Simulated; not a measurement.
## How far is this BeGe₃F₄ from the hull?

Computed with DFT PBE, scalar-relativistic, plane waves, PAW. Settings: cutoff 420 eV, Γ-centred meshes spaced at most about 0.3 Å⁻¹, and about 0.25 Å⁻¹ or finer for metals (2π included), Gaussian smearing. No spin polarisation.

The zero of energy is the elements' standard structures at the same level (F₂ as a molecule); no fitted shifts are applied.

All energies are static (0 K, no zero-point motion). No dispersion correction is applied, so the spacing and binding between layers, chains or molecules are poorly described (BeGe3F4 P3m1, GeF2 P2_12_12_1).

The competitors are the elements and 7 reference phases of this chemical system (from databases or known types: Be2Ge, BeF2, Ge3F8, Ge5F12, Ge7F16, GeF2, GeF4), relaxed at the same level; other known phases may be missing.

The candidate was reached from: close-packed anion layers stacked ABCB.

```cif
data_structure
_symmetry_space_group_name_H-M 'P3m1'
_symmetry_Int_Tables_number 156
_cell_length_a 2.9038
_cell_length_b 2.9038
_cell_length_c 17.0328
_cell_angle_alpha 90.000
_cell_angle_beta 90.000
_cell_angle_gamma 120.000
_cell_volume 124.38
loop_
_atom_site_label
_atom_site_type_symbol
_atom_site_symmetry_multiplicity
_atom_site_Wyckoff_symbol
_atom_site_fract_x
_atom_site_fract_y
_atom_site_fract_z
_atom_site_occupancy
Be1 Be 1 a 0.00000 0.00000 0.14136 1
Ge1 Ge 1 b 0.33333 0.66667 0.37952 1
Ge2 Ge 1 c 0.66667 0.33333 0.63625 1
Ge3 Ge 1 b 0.33333 0.66667 0.89493 1
F1 F 1 a 0.00000 0.00000 0.05907 1
F2 F 1 b 0.33333 0.66667 0.17473 1
F3 F 1 c 0.66667 0.33333 0.52910 1
F4 F 1 b 0.33333 0.66667 0.78843 1
```

Task: Where does it stand against these competitors?

Result: Not stable. Its formation energy is -1.553 eV/atom. The lowest competing mixture at this composition is this:

```
phase          space group             source  share of atoms  ΔE_f (eV/atom)
   Ge                    -            element          0.2500         -0.0032
 BeF2     P3_121 (No. 152)  Materials Project          0.3750          -3.252
 GeF2  P2_12_12_1 (No. 19)                COD          0.3750          -2.095
```

The lowest database cell of Ge (-0.0032) lies slightly below the reference, hence the non-zero entry.

The mixture lies at -2.006 eV/atom, and the candidate lies 0.45 eV/atom above it. The candidate matches no cell in the subsets of the Crystallography Open Database and the Materials Project at hand. The margin is far too high for a likely synthesis.
